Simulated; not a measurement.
A generated cell, not matched to a known phase here, of B$_{4}$As$_{3}$N: Cm (No. 8), mS16; a = 10.493 Å, b = 3.202 Å, c = 5.539 Å, α = γ = 90.00°, β = 99.98°. These are PBEsol (plane waves to 420 eV, PAW, scalar-relativistic) values and carry that method's errors. Element references, the lowest calculated here: As (R-3m), B (R-3m), N (Pa-3); gases are represented by their molecular solids.

Total energies (eV/atom, σ → 0; comparable only within this code, potentials and settings):

| phase | E (eV/atom) |
|---|---|
| B4As3N (Cm) | -1928.500 |
| As (R-3m) | -4813.025 |
| B (R-3m) | -152.668 |
| N (Pa-3) | -378.482 |
| B6As (R-3m) | -818.604 |

### Question
What is the formation energy of this Cm form of B4As3N from the elements?

### Answer
E_f = -1928.500 − [4 × (-152.668) + 3 × (-4813.025) + 1 × (-378.482)] / 8 = 0.03 eV/atom (0.2 eV per formula unit).

A lower structure of this composition may exist.

Static energies, no anion corrections, no zero-point energy. Values are rounded to 0.01 eV/atom. Not shown to be the ambient phase of their composition (a lower form may be missing, and a cell relaxed within its start's symmetry can be a saddle point): B4As3N (Cm). The compounds carry no spin polarisation.
